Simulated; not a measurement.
A run. Input:

Input:
```yaml
crystal:
  lattice:
    - [0.0, 2.70465, 2.70465]
    - [2.70465, 0.0, 2.70465]
    - [2.70465, 2.70465, 0.0]
  atoms:
    - { symbol: S, position: [0.75, 0.75, 0.75] }
    - { symbol: Zn, position: [0.0, 0.0, 0.0] }
kpoints:
  mp_grid: { grid: [8, 8, 8] }
basis: { xc_grid: 2 }
hamiltonian:
  xc: pbesol
  pseudopotentials: { kind: paw }
scf:
  occupations: { method: gaussian, width: 0.05 }
relax:
  f_tol: 0.02
  max_steps: 150
  cell: {}
output: { eigenvalues: true }
```

Output (shortened):

```
Pseudopotential: S, paw, valence charge 6
Pseudopotential: Zn, paw, valence charge 12
Functional definition: PBEsol
Crystal: 2 atoms, lattice volume = 39.570 Å³
Basis set: ecut = 420 eV, 749 PW (Γ), exchange–correlation on 54×54×54 points (8 copies of the dense FFT grid, shifted against one another)
Bands: 13, of which v1, the nominal top of the filled ones, is band 9 counted from 1 (8 counted from 0)
Symmetry: 24 space group operations
Space group: F-43m (ITA 216), of the structure as read, at distance tolerance 3.4e-5 Å
k-points: 29 of 512 (time reversal used)
SCF iter   1: F=—  HF=-4167.436556 eV  |F-HF|=—  |Δ(HF+E_count)|=         —  Δρ=5.46e-3  dr2=1.42e-2  ethr=1.77e-3  ⟨swp⟩=5.2  Hψ=2181  notcnv=0
preconditioner: auto → none
SCF iter   2: F=—  HF=-4167.432122 eV  |F-HF|=—  |Δ(HF+E_count)|=   4.43e-3  Δρ=8.99e-4  dr2=1.61e-4  ethr=7.90e-5  ⟨swp⟩=2.9  Hψ=988  notcnv=0
SCF iter   3: F=—  HF=-4167.432149 eV  |F-HF|=—  |Δ(HF+E_count)|=   2.75e-5  Δρ=6.97e-4  dr2=1.05e-4  ethr=8.96e-7  ⟨swp⟩=2.1  Hψ=616  notcnv=0
SCF iter   4: F=—  HF=-4167.432168 eV  |F-HF|=—  |Δ(HF+E_count)|=   1.89e-5  Δρ=2.81e-4  dr2=2.56e-5  ethr=5.85e-7  ⟨swp⟩=2.0  Hψ=609  notcnv=0
SCF iter   5: F=—  HF=-4167.432165 eV  |F-HF|=—  |Δ(HF+E_count)|=   3.76e-6  Δρ=2.39e-5  dr2=1.09e-7  ethr=1.42e-7  ⟨swp⟩=2.0  Hψ=609  notcnv=0
SCF iter   6: F=-4167.432165 eV  HF=-4167.432165 eV  |F-HF|=1.54e-9  |Δ(HF+E_count)|=   1.35e-7  Δρ=4.85e-6  dr2=5.35e-9  ethr=5.56e-10  ⟨swp⟩=5.0  Hψ=1803  notcnv=0
SCF 1 converged in 6 iterations: F = -4167.432165 eV  dr2 = 5.35e-9
relax step   1: F+E_penalty+E_count = -4167.43216469 eV  Δ(F+E_penalty+E_count) = +0.000e0 eV  max|allowed force component| = 1.850e-16 eV/Å  Δτ_max = 0.0000 Å  P = -2.176 GPa  Ω = 39.570 Å³  (6 SCF iters, dr2 threshold 1.00e-7 eV, accepted)
Crystal: 2 atoms, lattice volume = 38.901 Å³
iter 1 solved again at ethr=1.30e-6 eV; its pass at ethr=3.10e-3 eV (dr2=2.34e-4 eV) is discarded
SCF iter   1: F=—  HF=-4167.439016 eV  |F-HF|=—  |Δ(HF+E_count)|=         —  Δρ=8.28e-4  dr2=2.20e-4  ethr=1.30e-6  ⟨swp⟩=2.0  Hψ=2618  notcnv=0
preconditioner: auto → none
SCF iter   2: F=—  HF=-4167.438975 eV  |F-HF|=—  |Δ(HF+E_count)|=   4.10e-5  Δρ=2.60e-4  dr2=2.93e-5  ethr=1.22e-6  ⟨swp⟩=2.7  Hψ=605  notcnv=0
SCF iter   3: F=—  HF=-4167.438980 eV  |F-HF|=—  |Δ(HF+E_count)|=   4.64e-6  Δρ=2.68e-4  dr2=1.41e-5  ethr=1.63e-7  ⟨swp⟩=2.0  Hψ=609  notcnv=0
SCF iter   4: F=—  HF=-4167.438978 eV  |F-HF|=—  |Δ(HF+E_count)|=   2.58e-6  Δρ=2.47e-5  dr2=2.24e-7  ethr=7.81e-8  ⟨swp⟩=2.2  Hψ=567  notcnv=0
SCF iter   5: F=-4167.438977 eV  HF=-4167.438977 eV  |F-HF|=3.91e-9  |Δ(HF+E_count)|=   9.54e-8  Δρ=1.12e-5  dr2=2.76e-8  ethr=1.11e-9  ⟨swp⟩=5.0  Hψ=1782  notcnv=0
SCF 2 converged in 5 iterations: F = -4167.438977 eV  dr2 = 2.76e-8
relax step   2: F+E_penalty+E_count = -4167.43897744 eV  Δ(F+E_penalty+E_count) = -6.813e-3 eV  max|allowed force component| = 6.939e-17 eV/Å  Δτ_max = 0.0000 Å  P = -0.952 GPa  Ω = 38.901 Å³  energy of the carried Pulay correction = +2.487e-4 eV  (5 SCF …
Crystal: 2 atoms, lattice volume = 38.398 Å³
iter 1 solved again at ethr=8.56e-7 eV; its pass at ethr=3.10e-3 eV (dr2=1.54e-4 eV) is discarded
SCF iter   1: F=—  HF=-4167.440624 eV  |F-HF|=—  |Δ(HF+E_count)|=         —  Δρ=6.66e-4  dr2=1.39e-4  ethr=8.56e-7  ⟨swp⟩=2.0  Hψ=2609  notcnv=0
preconditioner: auto → none
SCF iter   2: F=—  HF=-4167.440605 eV  |F-HF|=—  |Δ(HF+E_count)|=   1.88e-5  Δρ=2.02e-4  dr2=1.81e-5  ethr=7.72e-7  ⟨swp⟩=2.6  Hψ=603  notcnv=0
SCF iter   3: F=—  HF=-4167.440604 eV  |F-HF|=—  |Δ(HF+E_count)|=   1.45e-6  Δρ=2.19e-4  dr2=9.23e-6  ethr=1.00e-7  ⟨swp⟩=2.0  Hψ=609  notcnv=0
SCF iter   4: F=—  HF=-4167.440602 eV  |F-HF|=—  |Δ(HF+E_count)|=   1.70e-6  Δρ=1.81e-5  dr2=1.23e-7  ethr=1.11e-9  ⟨swp⟩=4.1  Hψ=1805  notcnv=0
SCF iter   5: F=-4167.440602 eV  HF=-4167.440602 eV  |F-HF|=4.27e-9  |Δ(HF+E_count)|=   3.44e-8  Δρ=8.29e-6  dr2=1.50e-8  ethr=6.81e-10  ⟨swp⟩=4.8  Hψ=1646  notcnv=0
SCF 3 converged in 5 iterations: F = -4167.440602 eV  dr2 = 1.50e-8
relax step   3: F+E_penalty+E_count = -4167.44060222 eV  Δ(F+E_penalty+E_count) = -1.625e-3 eV  max|allowed force component| = 7.864e-17 eV/Å  Δτ_max = 0.0000 Å  P = +0.052 GPa  Ω = 38.398 Å³  energy of the carried Pulay correction = +4.390e-4 eV  (5 SCF …
Crystal: 2 atoms, lattice volume = 38.423 Å³
iter 1 solved again at ethr=2.51e-9 eV; its pass at ethr=3.10e-3 eV (dr2=4.52e-7 eV) is discarded
SCF iter   1: F=—  HF=-4167.440591 eV  |F-HF|=—  |Δ(HF+E_count)|=         —  Δρ=3.50e-5  dr2=3.97e-7  ethr=2.51e-9  ⟨swp⟩=2.0  Hψ=2542  notcnv=0
preconditioner: auto → none
SCF iter   2: F=—  HF=-4167.440597 eV  |F-HF|=—  |Δ(HF+E_count)|=   5.14e-6  Δρ=1.12e-5  dr2=5.20e-8  ethr=2.20e-9  ⟨swp⟩=2.9  Hψ=629  notcnv=0
SCF iter   3: F=—  HF=-4167.440597 eV  |F-HF|=—  |Δ(HF+E_count)|=   1.16e-8  Δρ=1.03e-5  dr2=2.05e-8  ethr=2.89e-10  ⟨swp⟩=2.0  Hψ=609  notcnv=0
SCF iter   4: F=-4167.440597 eV  HF=-4167.440597 eV  |F-HF|=6.85e-10  |Δ(HF+E_count)|=   6.12e-9  Δρ=7.75e-7  dr2=2.25e-10  ethr=3.70e-11  ⟨swp⟩=3.1  Hψ=1553  notcnv=0
SCF 4 converged in 4 iterations: F = -4167.440597 eV  dr2 = 2.25e-10
relax step   4: F+E_penalty+E_count = -4167.44059651 eV  Δ(F+E_penalty+E_count) = +5.715e-6 eV  max|allowed force component| = 6.708e-17 eV/Å  Δτ_max = 0.0000 Å  P = -0.001 GPa  Ω = 38.423 Å³  energy of the carried Pulay correction = +4.292e-4 eV  (4 SCF …
Crystal: 2 atoms, lattice volume = 38.423 Å³
iter 1 solved again at ethr=1.98e-7 eV; its pass at ethr=3.10e-3 eV (dr2=3.56e-5 eV) is discarded
SCF iter   1: F=—  HF=-4167.440150 eV  |F-HF|=—  |Δ(HF+E_count)|=         —  Δρ=4.29e-5  dr2=1.88e-7  ethr=1.98e-7  ⟨swp⟩=3.1  Hψ=3251  notcnv=0
preconditioner: auto → none
SCF iter   2: F=—  HF=-4167.440155 eV  |F-HF|=—  |Δ(HF+E_count)|=   4.46e-6  Δρ=5.49e-5  dr2=5.42e-7  ethr=1.05e-9  ⟨swp⟩=2.0  Hψ=623  notcnv=0
SCF iter   3: F=—  HF=-4167.440155 eV  |F-HF|=—  |Δ(HF+E_count)|=   3.48e-8  Δρ=1.42e-5  dr2=6.24e-8  ethr=1.05e-9  ⟨swp⟩=2.0  Hψ=609  notcnv=0
SCF iter   4: F=—  HF=-4167.440155 eV  |F-HF|=—  |Δ(HF+E_count)|=   5.43e-8  Δρ=2.34e-6  dr2=1.34e-9  ethr=3.46e-10  ⟨swp⟩=2.0  Hψ=609  notcnv=0
SCF iter   5: F=—  HF=-4167.440155 eV  |F-HF|=—  |Δ(HF+E_count)|=  1.55e-11  Δρ=7.30e-7  dr2=7.43e-11  ethr=7.44e-12  ⟨swp⟩=3.0  Hψ=638  notcnv=0
SCF iter   6: F=-4167.440155 eV  HF=-4167.440155 eV  |F-HF|=1.82e-12  |Δ(HF+E_count)|=  5.18e-11  Δρ=7.59e-8  dr2=5.92e-13  ethr=1.00e-12  ⟨swp⟩=5.0  Hψ=1537  notcnv=0
SCF 5 converged in 6 iterations: F = -4167.440155 eV  dr2 = 5.92e-13
relax step   5: F+E_penalty+E_count = -4167.44015451 eV  Δ(F+E_penalty+E_count) = +4.420e-4 eV  max|allowed force component| = 5.782e-17 eV/Å  Δτ_max = 0.0000 Å  P = -0.002 GPa  Ω = 38.423 Å³  stress off target by 1.67e-3 GPa  SCF on the basis re-selected at …
basis re-selected at this cell: Δ(F+E_penalty+E_count) = +4.420e-4 eV, ΔP =  0.000 GPa vs the last step
the relaxation is at rest under the 24 symmetry operations that the run kept from its start: a minimum is not shown …
SCF converged after 6 iterations
Free energy (F): -4167.440155 eV
Harris-Foulkes:  -4167.440155 eV  (|F-HF|=1.82e-12)
Internal energy: -4167.440155 eV  (E = F + TS)
E sigma→0 (E₀):  -4167.440155 eV
Fermi energy:    7.079446 eV
--- Per-component energies (eV) ---
  E_band       = 7.295337
  E_kinetic    = 238.641744
  E_local      = -2024.369374  (includes V_loc(G=0)·N_el)
  E_nonlocal   = 643.841967
  E_hartree    = 845.206113
  E_xc         = -232.134485
  E_vxc        = -140.341608  (∫ρ·V_xc dr)
  E_paw        = -2375.000425  (= ΣΔE_a)
  E_vpaw       = -400.889253  (= ΣTr[D̂ρ^β])
  E_aug_tail   = -0.000370  (compensation charges beyond the density's cutoff)
  E_ewald      = -1264.484629
  E_core_change = 0.859304  (= ΣΔE_core)
  E_smearing   =  0.000000  (= −TS)
  E_closure    =  0.000000  (closes the sum)
  Σ components = -4167.440155   (vs F -4167.440155, Δ=0.00e0)
  [band-id]    e_kinetic+e_local+e_nonlocal+2·e_hartree+e_vxc+e_vpaw+e_augmentation_tail = 7.295331   (vs E_band 7.295337, Δ=-5.80e-6)
--- Forces (eV/Å), atoms counted from 1 ---
  atom   1  S      0.00000000     0.00000000     0.00000000
  atom   2  Zn     0.00000000     0.00000000     0.00000000
  max |Σ_I F_I| component: 5.55e-17 eV/Å
--- Stress (GPa, compression-positive) ---
       -0.001672       0.000000       0.000000
        0.000000      -0.001672       0.000000
        0.000000       0.000000      -0.001672
  P = ⅓ Tr σ = -0.0017 GPa (-0.017 kbar)
--- Band table (eV; the first three rows and the last of 29) ---
  k-point 0: bands = ["-7.3077", "-0.4480", "-0.4480", "-0.4480", "0.0831", "0.0831", "6.0361", "6.0361", "6.0361", "8.1214", "12.2880", "12.2880", "12.2880"]
  k-point 1: bands = ["-7.1835", "-0.4508", "-0.4258", "-0.4258", "0.0812", "0.0812", "4.8765", "5.8791", "5.8791", "8.9578", "12.2039", "12.5514", "12.5514"]
  k-point 2: bands = ["-6.8577", "-0.4131", "-0.3771", "-0.3771", "0.0844", "0.0844", "3.0986", "5.5391", "5.5391", "9.4671", "12.8920", "12.9285", "12.9285"]
  k-point 28: bands = ["-5.9692", "-0.3212", "-0.1483", "0.0107", "0.0423", "0.5145", "1.2707", "3.1037", "3.1753", "11.5784", "12.1273", "13.8164", "14.0582"]
--- Relaxed structure (4 steps of the walk, 4 accepted, 1 SCFs on fresh bases) ---
  F+E_penalty+E_count = -4167.44015451 eV   max|allowed force component| = 5.782e-17 eV/Å   (the final SCF, on the basis selected at the relaxed cell)
  cell:  # Å, volume = 38.4231 Å³
    - [0.0, 2.6782696879977212, 2.6782696879977212]
    - [2.6782696879977212, 0.0, 2.6782696879977212]
    - [2.6782696879977212, 2.6782696879977212, 0.0]
  atoms:
    - { symbol: S, position: [0.75, 0.75, 0.75] }
    - { symbol: Zn, position: [0.0, 0.0, 0.0] }
```

Cost: very roughly 12 core-seconds on shared cores.

The PBEsol relaxation kept the symmetry of its start.

Potentials: the later of the program's two PAW sets.

The program is a plane-wave DFT code.
